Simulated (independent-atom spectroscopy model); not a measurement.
Ion backscattering of TiFeGe

Material: TiFeGe, density 7.034 g/cm³ (from a DFT-relaxed cell). Simulated ion backscattering from a thin film (Rutherford cross sections with L'Ecuyer screening, mean atomic weights, no energy loss or resonances); ideal resolution, and atoms about as light as the ion give no peak.

Conditions: 2 MeV ⁴He ions, scattering angle 170°.

```
energy (keV)  assignment  relative intensity  kinematic factor  cross section (b/sr)
        1434          Ti                47.0            0.7170                 0.626
        1504          Fe                65.8            0.7520                 0.877
        1607          Ge               100.0            0.8033                  1.33
```
